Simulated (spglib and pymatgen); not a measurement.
# Hg$_{3}$(SF)$_{2}$: a form to analyse

```xyz
14
Lattice="-4.0954 4.0954 4.0954 4.0954 -4.0954 4.0954 4.0954 4.0954 -4.0954" Properties=species:S:1:pos:R:3 pbc="T T T"
Hg     0.0000     6.1431     1.4003
Hg     0.0000     2.0477     2.6951
Hg     1.4003     0.0000     6.1431
Hg     2.6951     0.0000     2.0477
Hg     6.1431     1.4003     0.0000
Hg     2.0477     2.6951     0.0000
S      5.8233     1.7279     2.3675
S      2.3675     2.3675     2.3675
S      5.8233    -1.7279     1.7279
S     -1.7279     1.7279     5.8233
F     -0.2614     3.8339     0.2614
F      0.2614     0.2614     0.2614
F      3.8339     0.2614    -0.2614
F      0.2614    -0.2614     3.8339
```

Q: What is the symmetry of this crystal? Give space group, standard cell and sites.

A: Cubic, point group 23, Pearson symbol cI28; the primitive cell holds 14 atoms. Sites, in one of the equivalent choices of origin:

Space group I2₁3 (No. 199); a = 8.1908 Å, b = 8.1908 Å, c = 8.1908 Å, α = 90.00°, β = 90.00°, γ = 90.00°

```
atom  site  symmetry       x       y       z
----  ----  --------  ------  ------  ------
Hg     12b       2..  0.0000  0.2500  0.3290
S       8a       .3.  0.2890  0.2890  0.2890
F       8a       .3.  0.0319  0.0319  0.0319
```

Structure: Materials Project mp-7580, relaxed with DFT. By spglib and pymatgen, symprec 0.01 Å.
